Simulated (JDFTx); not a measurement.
```json
{
 "surface": "CdAu(010), Au/Cd outermost, slab composition Cd4Au4",
 "bulk": "CdAu, Pmma, lattice of mp-1404 (not re-optimised)",
 "slab": "8 atoms in 4 planes, 1x1, 7.6 Å between the outermost planes",
 "in-plane cell": "3.035 × 5.213 Å, 15.82 Å²",
 "cell_height": "23.2 Å",
 "sampling": "8×4×1 k mesh, Fermi smearing 0.01 Ha, no spin polarisation"
}
```

Whether this polymorph is the ambient one wasn't checked.

Profiles through the double layer of this slab, charged, in linear PCM (GLSSA13), water, 1 M NaF; PBE, GBRV ultrasoft potentials, plane waves to 20/100 Ha, a modified build of JDFTx. z is the height above the outermost atoms, φ the plane-averaged electrostatic potential energy of an electron (zero in the bulk liquid), ρ_b the bound charge of solvent and ions, s the cavity shape function (0 in the solid, 1 in the liquid).

```tsv
z (Å)	n (e/Å³)	s	φ (eV)	ρ_b (10⁻³ e/Å³)
0.83	0.2057	0.00	-2.465	0.00
1.30	0.0531	0.00	-1.190	-0.43
1.76	0.0149	0.00	-0.222	-4.80
2.23	0.0044	0.18	-0.017	-0.16
2.69	0.0013	0.85	-0.011	1.35
3.15	0.0004	1.00	-0.009	0.47
3.62	0.0001	1.00	-0.007	0.14
4.08	0.0000	1.00	-0.006	0.04
4.55	0.0000	1.00	-0.005	0.01
5.01	0.0000	1.00	-0.005	0.00
5.47	0.0000	1.00	-0.004	0.00
5.94	0.0000	1.00	-0.003	0.00
6.40	0.0000	1.00	-0.003	0.00
6.87	0.0000	1.00	-0.003	0.00
7.33	0.0000	1.00	-0.002	0.00
```

Task: Is the electrode positively or negatively charged, and roughly by how much?

Result: Positively: σ = 2.5 μC/cm² per face. The liquid's bound charge is of the opposite sign overall, and far from the surface φ decays with the screening length (3.0 Å).
